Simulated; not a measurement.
### Question
Monolayer Ag (buckled honeycomb, P-3m1 in the vacuum cell, 2 atoms) is relaxed with r²SCAN+D4 in a plane-wave PAW code. What in-plane lattice and thickness result?

### Answer
a = 2.806 Å; 2.45 Å between the outermost nuclei.

Electronic character: metallic. Work function: 4.64 eV. Gap with spin–orbit coupling: none. Highest zone-centre frequency: 106 cm^-1. Dynamical stability at Γ: no clearly imaginary mode.

The layer was typed in or built on a layer type; whether it exists free-standing was not checked. The cell was relaxed with r²SCAN+D4 under the symmetry of its start. No spin polarisation was allowed. The pairwise dispersion correction was not fitted to metals. As this level gives no gap, phonon frequencies hold no LO–TO term and depend on the k-mesh and smearing (Fermi–Dirac, 0.1 eV here). Spin–orbit coupling is left out wherever it is not named.

Potentials: the later of the program's two PAW sets.
